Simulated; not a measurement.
47Ti NMR of the central transition in Ti3N2O3

Cell: a Materials Project structure (computed, not necessarily an observed phase).

Space group Cm (No. 8); a = 9.8769, b = 3.8165, c = 9.9736 Å, β = 90.50°.

```csv
site,Wyckoff,site symmetry,x,y,z
Ti1,2a,m,0.1917,0.0000,0.2487
Ti2,2a,m,0.1442,0.0000,0.9471
Ti3,2a,m,0.1347,0.0000,0.5530
Ti4,2a,m,0.7975,0.0000,0.7472
Ti5,2a,m,0.8561,0.0000,0.0481
Ti6,2a,m,0.8647,0.0000,0.4432
N7,2a,m,0.3060,0.0000,0.0769
N8,2a,m,0.0458,0.0000,0.3817
N9,2a,m,0.6947,0.0000,0.5753
N10,2a,m,0.6925,0.0000,0.9221
O11,2a,m,0.3152,0.0000,0.4243
O12,2a,m,0.2473,0.0000,0.7529
O13,2a,m,0.0458,0.0000,0.1176
O14,2a,m,0.7542,0.0000,0.2581
O15,2a,m,0.9541,0.0000,0.8828
O16,2a,m,0.9554,0.0000,0.6211
```

One atom of each set is listed; the run and its k-mesh use a cell of 16 atoms with edges of 5.29, 5.29, 9.97 Å.

All values are calculated (DFT, r2SCAN, plane waves and PAW, scalar-relativistic, 500 eV cutoff, Γ-centred 6×6×3 k-points, Fermi–Dirac smearing 0.02 eV), not measured.

47Ti has I = 5/2 and Q = 302.0 mb (Pyykkö 2018); at 11.7 T its Larmor frequency is ν₀ = 28.1 MHz. Only the quadrupole interaction is simulated: positions count from each site's isotropic chemical shift, and shift anisotropy, dipolar and J coupling are left out.

Q: What does the 47Ti spectrum (static powder) show for each site?

A: 

```csv
site,first shell,C_Q (MHz),η,P_Q (MHz),δ_QIS (ppm),breadth (kHz)
Ti1,"4 O at 1.94–2.13 Å, 2 N at 1.97–2.06 Å",-38.9,0.21,39.2,-11657,1998
Ti2,"3 O at 1.97–2.20 Å, 3 N at 1.98–2.05 Å",34.2,0.57,36.0,-9828,1967
Ti3,"3 O at 1.90–2.27 Å, 3 N at 1.91–2.01 Å",-25.1,0.80,27.6,-5776,1206
Ti4,"4 O at 1.97–2.05 Å, 2 N at 1.99–2.04 Å",-32.1,0.05,32.2,-7839,1198
Ti5,"3 O at 1.92–2.33 Å, 3 N at 1.99–2.04 Å",35.8,0.54,37.5,-10672,2118
Ti6,"2 N at 1.90–2.14 Å, 4 O at 1.98–2.14 Å",-37.5,0.39,38.4,-11188,2106
```

δ_QIS = −(ν_Q²/30ν₀²)[I(I+1) − 3/4](1 + η²/3) × 10⁶ ppm with ν_Q = 3|C_Q|/[2I(2I−1)]; it falls as 1/B₀² in ppm, and the breadth as 1/B₀ in kHz.

At Ti6 V_zz points along its shortest bond, to N (within 3°).

With ν_Q/ν₀ up to 0.21, terms beyond second order are no longer negligible.

At this cell the r2SCAN pressure is -5 GPa, so with r2SCAN the cell would shrink if it were relaxed. The entry's cell may itself be off. The largest force is 0.3 eV/Å, so the atoms aren't at the calculated equilibrium and relaxing them would move these values.

Cost: the run behind this (16 atoms in its input) needed 2.6 min of wall time on one thread of Arm Neoverse V2. The command was `dft run input.yaml --threads 1 --pin off --max-ram 2560MiB --backend cpu --events-out ev --progress --plain --runs-dir out`. The host was shared with other jobs. The program was a development build.
